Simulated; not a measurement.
hypothetical TaAs (CsCl type)

```yaml
crystal:
  lattice:
    - [3.21452, 0.00000, 0.00000]
    - [0.00000, 3.21452, 0.00000]
    - [0.00000, 0.00000, 3.21452]
  atoms:
    - { symbol: Ta, position: [0.00000, 0.00000, 0.00000] }
    - { symbol: As, position: [0.50000, 0.50000, 0.50000] }
```

The volume is varied about the relaxed value V₀ at fixed cell shape. Symmetry pins the atoms to their sites.

All values below come from PBE (plane waves to 420 eV, PAW, scalar-relativistic). k mesh 14×14×14 (Γ-centred), Fermi-Dirac smearing 0.05 eV. E stands for the smeared free energy. Stress and pressure are positive under compression. Spin-orbit coupling is left out, though Ta is heavy. TaAs is run without spin polarisation. TaAs was placed on the CsCl prototype; in this space group it isn't among the measured cells at hand, so it is a hypothetical phase, unless it forms under other conditions. TaAs was relaxed with its symmetry unable to fall. ΔE is measured from the relaxed starting cell. The last digit holds for this mesh only.

| V (Å³/atom) | ΔE (meV/atom) |
|---|---|
| 15.612 | 37.3 |
| 15.861 | withheld |
| 16.110 | 8.8 |
| 16.359 | 2.1 |
| 16.608 | 0.0 |
| 16.857 | 2.0 |
| 17.106 | 7.9 |
| 17.355 | 17.4 |
| 17.605 | 30.1 |

Question: Fit a third-order Birch-Murnaghan form (E₀, V₀, B₀, B₀′ free) to the given rows and predict ΔE at V = 15.861.

Answer: Least squares on the 8 given rows: ΔE = E₀ + (9V₀B₀/16)·y²·[2 + (B₀′ − 4)y], y = (V₀/V)^(2/3) − 1, with V₀ = 16.607 Å³/atom, B₀ = 179.2 GPa (160.2 GPa = 1 eV/Å³; the term in eV is multiplied by 1000), B₀′ = 4.45, E₀ = -0.02 meV/atom; root-mean-square residual 0.03 meV/atom. At 15.861 the fit gives 20.4 meV/atom; the calculation gives 20.4 meV/atom, the same to the digits shown. For the pressure the fit gives 9.1 GPa against the computed 9.1 GPa.

(Under strain, the slope of the energy per volume gives the stress and its curvature an elastic modulus.)
